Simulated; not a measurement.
Total density of states per atom from PBEsol in a plane-wave PAW code, in 0.25 eV bins, energy from the Fermi level:

(E (eV), states/eV/atom): (-7.85, 0.20); (-7.60, 0.22); (-7.35, 0.25); (-7.10, 0.31); (-6.85, 0.45); (-6.60, 0.52); (-6.35, 0.48); (-6.10, 0.26); (-5.85, 0.21); (-5.60, 0.18); (-5.35, 0.18); (-5.10, 0.23); (-4.85, 0.50); (-4.60, 0.92); (-4.35, 1.30); (-4.10, 1.18); (-3.85, 2.38); (-3.60, 1.01); (-3.35, 2.27); (-3.10, 2.20); (-2.85, 1.85); (-2.60, 3.13); (-2.35, 1.01); (-2.10, 0.56); (-1.85, 0.42); (-1.60, 0.18); (-1.35, 0.21); (-1.10, 0.71); (-0.85, 0.53); (-0.60, 0.43); (-0.35, 0.38); (-0.10, 0.35); (0.15, 0.37); (0.40, 0.27); (0.65, 0.23); (0.90, 0.22); (1.15, 0.24); (1.40, 0.24); (1.65, 0.31); (1.90, 0.41); (2.15, 0.45); (2.40, 0.40); (2.65, 0.40); (2.90, 0.38); (3.15, 0.37); (3.40, 0.39); (3.65, 0.43); (3.90, 0.41); (4.15, 0.40); (4.40, 0.39); (4.65, 0.40)

**Question.** Pick the material that matches.
A. RhPb, CsCl type
B. BRh, CsCl type
C. ScAg, CsCl type
D. InPd, CsCl type

**Answer.** D, InPd, CsCl type. Within 0.5 eV of the Fermi level: In 5p 46 %, Pd 4d 34 %, In 5s 15 %. Projections are on Löwdin-orthogonalised atomic valence shells; empty p or d shells of many metals are not among them.

Space group Pm-3m (CsCl type). The cell was relaxed with PBEsol under the symmetry of its start. No spin polarisation was allowed. Scalar-relativistic: spin–orbit coupling is off unless named, which matters more the heavier the elements.

Potentials: the earlier of the program's two PAW sets. The files were generated under PBE; for other functionals the program regenerates the frozen cores, and for LDA and PBEsol the local potential too.
